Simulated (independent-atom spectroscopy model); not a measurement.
## X-ray reflectivity of CdTe / MgO

Model calculation of the specular X-ray reflectivity by Parratt recursion with Névot-Croce roughness and Henke factors; no beam divergence or background; θ is the grazing angle of incidence, not 2θ. Photon energy 6930.3 eV; layers from the top.

```tsv
layer	density (g/cm³)	thickness (nm)	roughness of its top (nm)
CdTe	5.48	22.3	0.55
MgO	3.58	substrate	0.38
```

| θ (°) | log₁₀ R |
| --- | --- |
| 0.1 | -0.04 |
| 0.15 | -0.06 |
| 0.2 | -0.09 |
| 0.25 | -0.12 |
| 0.3 | -0.19 |
| 0.35 | -0.38 |
| 0.4 | -0.85 |
| 0.45 | -1.32 |
| 0.5 | -1.40 |
| 0.55 | -1.75 |
| 0.6 | -2.13 |
| 0.65 | -2.10 |
| 0.7 | -2.17 |
| 0.75 | -2.50 |
| 0.8 | -2.79 |
| 0.85 | -2.69 |
| 0.9 | -2.70 |
| 0.95 | -2.98 |
| 1 | -3.32 |
| 1.05 | -3.22 |
| 1.1 | -3.15 |
| 1.15 | -3.33 |
| 1.2 | -3.71 |
| 1.25 | -3.75 |
| 1.3 | -3.57 |
| 1.35 | -3.64 |
| 1.4 | -3.97 |
| 1.45 | -4.25 |
| 1.5 | -4.03 |
| 1.55 | -3.96 |
| 1.6 | -4.18 |
| 1.65 | -4.61 |
| 1.7 | -4.55 |
| 1.75 | -4.33 |
| 1.8 | -4.40 |
| 1.85 | -4.78 |
| 1.9 | -5.10 |
| 1.95 | -4.78 |
| 2 | -4.68 |
| 2.05 | -4.91 |
| 2.1 | -5.44 |
| 2.15 | -5.34 |
| 2.2 | -5.05 |
| 2.25 | -5.10 |
| 2.3 | -5.51 |
| 2.35 | -5.98 |
| 2.4 | -5.53 |
| 2.45 | -5.37 |
| 2.5 | -5.59 |
| 2.55 | -6.24 |

The reflectivity stays below one half from 0.35° on. Away from its ends the grid shows 9 minima deeper than 0.02 in log₁₀ R, and log₁₀ R is -6.2 at 2.55°.
